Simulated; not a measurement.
NaI:
```xyz
2
Lattice="0.0000 3.2640 3.2640 3.2640 0.0000 3.2640 3.2640 3.2640 0.0000" Properties=species:S:1:pos:R:3 pbc="T T T"
Na     0.0000     0.0000     0.0000
I      3.2640     3.2640     3.2640
```

Relaxed with PBE.

Problem. Give charges and volumes of the independent atoms from Bader basins, with the unnamed program at the PBE level (PAW).

Solution. 

```
atom  Bader charge (e)  Bader volume (Å³)
----  ----------------  -----------------
Na1              +0.86               11.0
I2               -0.86               58.5
```

Space group Fm-3m (rock salt). Symmetry was held in the PBE relaxation; phonons on a q-mesh show no instability. Scalar-relativistic: spin–orbit coupling is off unless named, which matters more the heavier the elements.

Potentials: the later of the program's two PAW sets.
